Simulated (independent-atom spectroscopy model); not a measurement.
## Electron backscattering and penetration of DyMn₆Sn₄Ge₂

Material: DyMn₆Sn₄Ge₂, density 8.471 g/cm³ (from a DFT-relaxed cell). Monte Carlo simulation with 6000 electron tracks, free-atom Dirac elastic cross sections and the Joy-Luo stopping power; no straggling, secondaries or channelling.

Input settings:

```yaml
task: "sem"
elements: ["Dy", "Mn", "Sn", "Ge"]
counts: [1, 6, 4, 2]
density: 8.471   # g/cm^3
beam_energy: [3, 10, 15]   # keV
tilt: 0   # deg
```

Beam tilt 0° from the normal.

```
beam (keV)  backscatter coefficient  mean exit energy / beam energy  depth holding 99 % of tracks (nm)  median deposition depth (nm)  radius holding 90 % of exits (nm)
         3                     0.36                            0.71                                 60                            18                                 30
        10                     0.36                            0.72                                360                           110                                190
        15                     0.36                            0.71                                700                           210                                390
```

Run: 1.1 s of CPU time on 1 thread of Intel(R) Xeon(R) Processor @ 2.60GHz (shared host), peak memory 0.87 GiB.
